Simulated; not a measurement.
# How far is this PdS2 from the hull?

The calculation used DFT PBE, scalar-relativistic, plane waves, PAW. All cells share a 420 eV cutoff and Γ-centred k meshes spaced at most about 0.3 Å⁻¹ (about 0.25 or finer for metals, 2π included). No spin polarisation.

The zero of energy is the elements' standard structures at the same level; no fitted shifts are applied.

All energies are static (0 K, no zero-point motion). No dispersion correction is applied, so the spacing and binding between layers, chains or molecules are poorly described (Pbca), and this can change margins and order among such cells. The reference form of S is held partly by dispersion forces, which this level lacks.

The competitors are the elements and 5 reference phases of this chemical system (from databases or known types: Pd16S7, Pd3S, Pd4S, PdS, PdS2), relaxed at the same level; other known phases may be missing.

The candidate was reached from: random cell.

```xyz
3
Lattice="3.3607 0.0000 0.0000 0.0000 3.3607 0.0000 0.0000 0.0000 4.9400" Properties=species:S:1:pos:R:3 pbc="T T T"
Pd    0.0000    0.0000    2.8159
S     1.6803    1.6803    2.2374
S     0.0000    0.0000    0.1932
```

Q: Where does it stand against these competitors?

A: Not the lowest form: another structure of the same formula lies lower. Its formation energy is 0.316 eV/atom. The lowest competing phase at this composition is this:

| phase | space group | source | share of atoms | ΔE_f (eV/atom) |
| --- | --- | --- | --- | --- |
| PdS2 | Pbca (No. 61) | Materials Project | 1.0000 | -0.289 |

The candidate lies 0.60 eV/atom above this phase (0.61 eV/atom from unrounded values). The candidate matches no cell in the subsets of the Crystallography Open Database and the Materials Project at hand. A phase this far over the hull is unlikely to be made.
